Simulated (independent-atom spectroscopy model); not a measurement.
Simulated ion backscattering from a thin film (Rutherford cross sections with L'Ecuyer screening, mean atomic weights, no energy loss or resonances); ideal resolution, and atoms about as light as the ion give no peak. Conditions: 2.3 MeV ⁴He ions, scattering angle 160°.

**Question.** Which composition gives this spectrum?

```tsv
energy (keV)	relative intensity
1946	77.8
2036	100.0
```

In this model the signal per atom, relative to the largest, is 0.622 for the peak at 1946, 1.00 for the peak at 2036.

A. Nb₅Te₄
B. NbTe₄
C. NbTe₂
D. Nb₃Te₄

**Answer.** A. Assignments: 1946 Nb, 2036 Te. Intensity over signal per atom gives Nb 77.8/0.622 ≈ 130, Te 100.0/1.00 ≈ 100, in the ratio 5 : 4.
